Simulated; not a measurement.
RbVN2:
```xyz
8
Lattice="-2.8294 2.8294 4.0320 2.8294 -2.8294 4.0320 2.8294 2.8294 -4.0320" Properties=species:S:1:pos:R:3 pbc="T T T"
Rb     2.8294     0.0000     2.0160
Rb     0.0000     0.0000     4.0320
V      0.0000     2.8294     2.0160
V      0.0000     0.0000     0.0000
N     -0.3620     1.4147     1.0080
N     -1.4147     3.1914     3.0240
N      0.3620     4.2441     1.0080
N      1.4147     2.4674     3.0240
```

Cartesian axes are those of the cell as given.

### Question
Give the high-frequency dielectric tensor and the Born effective charge tensors of the independent atoms from DFPT, the unnamed program at the LDA level (PAW).

### Answer

ε∞:
```
12.6  0.00  0.00
0.00  12.6  0.00
0.00  0.00  12.6
```
Z* of atom 1 (Rb), rows: field, columns: displacement, in e:
```
 1.26   0.05   0.00
-0.05   1.26   0.00
 0.00   0.00   1.22
```
Z* of atom 3 (V), rows: field, columns: displacement, in e:
```
 8.52  -1.89   0.00
 1.89   8.52   0.00
 0.00   0.00   8.68
```
Z* of atom 5 (N), rows: field, columns: displacement, in e:
```
-1.27   0.00   0.00
 0.00  -8.52  -5.27
 0.00  -5.35  -4.95
```

Born charges measure polarisation by displacement and can exceed static charges by far.

Space group I-42d. The workflow started from a Materials Project entry (that database holds measured and hypothetical structures alike); the Crystallography Open Database copy checked does not list it. Whether it is the stable phase at ambient conditions was not checked. The cell was relaxed with LDA under the symmetry of its start; phonons on a q-mesh show weakly imaginary modes. The run is not spin-polarised. Spin–orbit coupling is left out wherever it is not named.

Potentials: the later of the program's two PAW sets.
